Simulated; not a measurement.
## Collinear states of VClO

All numbers below come from an electronic-structure code, DFT PBE+U, scalar-relativistic, plane waves, PAW.

```cif
data_structure
_symmetry_space_group_name_H-M 'P 1'
_symmetry_Int_Tables_number 1
_cell_length_a 3.3000
_cell_length_b 3.7800
_cell_length_c 7.9100
_cell_angle_alpha 90.000
_cell_angle_beta 90.000
_cell_angle_gamma 90.000
_cell_volume 98.67
loop_
_atom_site_label
_atom_site_type_symbol
_atom_site_fract_x
_atom_site_fract_y
_atom_site_fract_z
_atom_site_occupancy
V1 V 0.00000 0.50000 0.11480 1
V2 V 0.50000 0.00000 0.88520 1
Cl1 Cl 0.50000 0.50000 0.32790 1
Cl2 Cl 0.00000 0.00000 0.67210 1
O1 O 0.50000 0.50000 0.95420 1
O2 O 0.00000 0.00000 0.04580 1
```

| Quantity | Value |
| --- | --- |
| plane-wave cutoff | 420 eV |
| Γ-centred k-mesh | 8×8×4 |
| occupation rule | Gaussian smearing, 0.02 eV |
| U_eff on Löwdin-orthogonalised atomic d orbitals | V 3.25 eV |
| list of starting moments (μB, in atom order) | 2 2 0 0 0 0 |
| check for lower electronic states after the SCF | on |

The large starts are 3.5 3.5 0 0 0 0 μB. Site moments are spin moments in atom-centred spheres that scale with the neighbour distance. The states are those that the runs reached from these starts; a lower one can exist. No antiferromagnetic start is among these.

```tsv
start	ends	energy above lowest (meV/atom)	site moments (μB)	gap on mesh (eV)	P (GPa)
no spin	non-magnetic	522	none over 0.05	0.63	3.4
ferromagnetic	ferromagnetic	0.00	V +1.53 (×2)	1.65	5.8
large parallel starting moments	ferromagnetic	0.00	V +1.53 (×2)	1.65	5.8
```

Cost: 3 runs of about 13 core-minutes in all, on Arm Neoverse V2 (shared hosts).